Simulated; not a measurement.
NbAs₄Ge₂:
```xyz
7
Lattice="3.7361 0.0000 0.0000 -1.8680 3.2355 0.0000 0.0000 0.0000 46.0000" Properties=species:S:1:pos:R:3 pbc="T T F"
As     0.0000     2.1570    17.9830
Ge     1.8680     1.0785    19.1005
As     1.8680     1.0785    21.5027
Nb     0.0000     0.0000    23.0000
As     1.8680     1.0785    24.4973
Ge     1.8680     1.0785    26.8995
As     0.0000     2.1570    28.0170
```
The run is spin-polarised; directions of the spins, atom by atom: 0 0 0 ↑ 0 0 0.
The layer is periodic in x and y and isolated along z.

Relaxed with r²SCAN+D4.

### Question
All from r²SCAN+D4 in a plane-wave PAW code, unless another level is named. Give the electronic character.

### Answer
metallic.

### Question
Give the work function.

### Answer
4.98 eV.

Space group P-6m2 (MA2Z4 (prismatic core, outer Z over the empty site)-type). The layer was typed in or built on a layer type; whether it exists free-standing was not checked. Symmetry was held in the r²SCAN+D4 relaxation; its stability against distortions is not shown here. The final state is ferromagnetic, the only order run, not a proven ground state. The cell computed holds one magnetic atom, so no antiferromagnetic order was within reach. Other orbital occupations within this spin state were not tried.

Potentials: the later of the program's two PAW sets.
